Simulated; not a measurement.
Li2ZrN2:
```cif
data_Li2N2Zr
_chemical_formula_sum 'Li2 Zr1 N2'
_space_group_name_H-M_alt 'P-3m1'
_space_group_IT_number 164
_space_group_name_Hall '-P 3 2"'
_cell_length_a 3.27890
_cell_length_b 3.27890
_cell_length_c 5.42790
_cell_angle_alpha 90.000
_cell_angle_beta 90.000
_cell_angle_gamma 120.000
loop_
_atom_site_label
_atom_site_type_symbol
_atom_site_symmetry_multiplicity
_atom_site_Wyckoff_symbol
_atom_site_fract_x
_atom_site_fract_y
_atom_site_fract_z
_atom_site_occupancy
Li1 Li 2 d 0.66667 0.33333 0.38420 1
Zr1 Zr 1 a 0.00000 0.00000 0.00000 1
N1 N 2 d 0.33333 0.66667 0.22302 1
```

Relaxed at zero pressure with the unnamed program at the r²SCAN level (PAW).

Q: The volume is lowered by 6 % and shape and atoms relax at that volume. What pressure results, and how do the axes share the change?

A: 10.0 GPa; a -1.6 %, b -1.6 %, c -2.9 %; the energy rises by 18 meV/atom.

Q: The gap sampled on the k-mesh is 2.14 eV before. And after?

A: 2.15 eV.

Q: Give the new structure.

A: 
Space group P-3m1 (No. 164); a = 3.226 Å, b = 3.226 Å, c = 5.272 Å, α = 90.00°, β = 90.00°, γ = 120.00°

```tsv
atom	site	symmetry	x	y	z
Li	2d	3m.	0.6667	0.3333	0.3878
Zr	1a	-3m.	0.0000	0.0000	0.0000
N	2d	3m.	0.3333	0.6667	0.2281
```

The phase is kept; no other phase was compared at this pressure.

The first step of the workflow began from a Materials Project structure, measured or hypothetical; the Crystallography Open Database copy checked does not list it. Its standing as an ambient phase is unchecked. Symmetry was held in the r²SCAN relaxation; its stability against distortions is not shown here. The run is not spin-polarised. Spin–orbit coupling is left out wherever it is not named.

Potentials: the later of the program's two PAW sets.
